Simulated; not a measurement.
# Is this Rb3Zn2 stable against decomposition?

The calculation used DFT PBE, scalar-relativistic, plane waves, PAW. All cells share a 420 eV cutoff and Γ-centred k meshes spaced about 0.3 Å⁻¹ or finer (0.25 for metals, 2π included). No spin polarisation.

The zero of energy is the elements' standard structures at the same level; no fitted shifts are applied.

Temperature and zero-point effects are left out.

The competitors are the elements and 1 reference phase of this chemical system (from databases or known types: RbZn13), relaxed at the same level; other known phases may be missing.

The candidate was reached from: Al2S3 type (R-3c).

```cif
data_structure
_symmetry_space_group_name_H-M 'R-3c:H'
_symmetry_Int_Tables_number 167
_cell_length_a 9.0335
_cell_length_b 9.0335
_cell_length_c 23.3694
_cell_angle_alpha 90.000
_cell_angle_beta 90.000
_cell_angle_gamma 120.000
_cell_volume 1651.54
loop_
_atom_site_label
_atom_site_type_symbol
_atom_site_symmetry_multiplicity
_atom_site_Wyckoff_symbol
_atom_site_fract_x
_atom_site_fract_y
_atom_site_fract_z
_atom_site_occupancy
Rb1 Rb 18 e 0.04856 0.33333 0.08333 1
Zn1 Zn 12 c 0.66667 0.33333 0.13867 1
```

The lowest competing mixture at this composition:

```json
{"phase": "Rb", "space group": "-", "source": "element", "share of atoms": "0.5692", "ΔE_f (eV/atom)": "-0.0019"}
{"phase": "RbZn13", "space group": "Fm-3c (No. 226)", "source": "Materials Project", "share of atoms": "0.4308", "ΔE_f (eV/atom)": "-0.056"}
```

The lowest database cell of Rb (-0.0019) lies slightly below the reference, hence the non-zero entry.

Task: What are the hull's energy here, the candidate's formation energy and its margin?

Result: The hull lies at -0.025 eV/atom, the weighted sum of the last column. The candidate has 0.146 eV/atom, which is 171 meV/atom above it. The candidate matches no cell in the subsets of the Crystallography Open Database and the Materials Project at hand. It is metastable at best. Phonons aren't part of this comparison.
